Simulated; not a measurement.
(100) slab cut from the bulk of AcC, 15 Å of vacuum:

```
CELL_PARAMETERS angstrom
3.98746 0.00000 0.00000
0.00000 3.98746 0.00000
0.00000 0.00000 23.45868
ATOMIC_POSITIONS crystal
Ac 0.00000 0.00000 0.31971
C 0.50000 0.50000 0.31971
Ac 0.50000 0.50000 0.43990
C 0.00000 0.00000 0.43990
Ac 0.00000 0.00000 0.56010
C 0.50000 0.50000 0.56010
Ac 0.50000 0.50000 0.68029
C 0.00000 0.00000 0.68029
```

All numbers below come from DFT PBE, scalar-relativistic, plane waves, PAW. Cutoff 600 eV; k points 9×9×1 on the computed 8-atom cell (Γ-centred); Gaussian smearing, width 0.10 eV; no spin polarisation. The cell repeats along c with a dipole correction in the vacuum.

This base run converges in 10 iterations with a largest force of 0.462 eV/Å and a work function of 3.37 eV on the top face.

Settings are then changed, some of them on purpose to poor values; changes count from the base run, and γ keeps the base's bulk energy.

**Question.** What happens with no dipole correction, vacuum of 8 Å?

**Answer.** It converges in 10 iterations; ΔE at zero smearing (meV/atom) +1.4, Δγ (J/m²) +0.006, largest force (eV/Å) 0.451.

**Question.** What happens with k mesh 13×13×1?

**Answer.** It converges in 11 iterations; ΔE at zero smearing (meV/atom) +0.7, Δγ (J/m²) +0.003, Δφ top (eV) 0.00, largest force (eV/Å) 0.477.

**Question.** What happens with spin: collinear?

**Answer.** It converges in 23 iterations; ΔE at zero smearing (meV/atom) -2.1, Δγ (J/m²) -0.009, Δφ top (eV) -0.06, largest force (eV/Å) 0.499.

**Question.** What happens with the slab 1 repeat of the bulk cell thicker?

**Answer.** It converges in 11 iterations; ΔE at zero smearing (meV/atom) -29.3, Δγ (J/m²) -0.006, Δφ top (eV) -0.05, largest force (eV/Å) 0.547.

**Question.** What happens with cutoff 550 eV?

**Answer.** It converges in 10 iterations; ΔE at zero smearing (meV/atom) +0.1, Δφ top (eV) 0.00, largest force (eV/Å) 0.462.

Settings at which electrons spill into the vacuum are left out.

Spin-orbit coupling is left out, which matters for the bands of heavy elements. The rocksalt structure is a prototype's; whether AcC takes it wasn't checked.

Time and hardware: 10 timed runs behind this (inputs of 2 to 10 atoms) needed 1.2 s to 2.8 min of wall time each (median 38 s), on 2 threads of Arm Neoverse V2. Launch command: `dft run input.yaml --threads 2 --pin off --max-ram 4096MiB --backend cpu --events-out ev --progress --plain --runs-dir out`. The hosts were shared with other jobs. The program was a development build.
